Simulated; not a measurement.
The relaxed structure here is a generated cell of HgS: the first start was made by placing the elements on the sites of a structure type, and the end was not matched to a known phase here, so it may be hypothetical. Known forms of HgS include space group No. 154, 216.

A relaxed structure of HgS. Level of theory: PBE (plane waves to 420 eV, PAW, scalar-relativistic).

```
CELL_PARAMETERS angstrom
      3.89880     0.00000     0.00000
     -1.94940     3.37646     0.00000
      0.00000     0.00000    19.78633
ATOMIC_POSITIONS crystal
  Hg 0.00000 0.00000 0.25000
  Hg 0.00000 0.00000 0.75000
  Hg 0.33333 0.66667 0.58231
  Hg 0.66667 0.33333 0.08231
  Hg 0.66667 0.33333 0.41769
  Hg 0.33333 0.66667 0.91769
  S  0.00000 0.00000 0.00000
  S  0.00000 0.00000 0.50000
  S  0.33333 0.66667 0.16253
  S  0.66667 0.33333 0.66253
  S  0.66667 0.33333 0.83747
  S  0.33333 0.66667 0.33747
```

**Question.** Determine the symmetry and give the standard cell with its independent sites.

**Answer.** Space group P6₃/mmc (No. 194); a = b = 3.899 Å, c = 19.786 Å, α = β = 90.00°, γ = 120.00°

```tsv
atom	site	symmetry	x	y	z
Hg	2b	-6m2	0.0000	0.0000	0.2500
Hg	4f	3m.	0.6667	0.3333	0.0823
S	2a	-3m.	0.0000	0.0000	0.0000
S	4f	3m.	0.3333	0.6667	0.1625
```

This is the AFLOW prototype AB_hP12_194_af_bf (as in MoC).

**Question.** Give the shortest distances between elements (the closest pairs, up to four, under 3.6 Å).

**Answer.** Hg–S 2.75 Å; S–S 3.46 Å.

```json
{
  "volume_per_atom": "21.71 Å³",
  "band_gap": "no gap (metallic)",
  "Density of states at the Fermi level": "about 0.52 states/eV/atom (0.05 eV Fermi–Dirac broadening, 11×11×2 k-mesh)"
}
```

No spin polarisation in the result.

The run could not lose the symmetry of its start, so the end can be a saddle point.
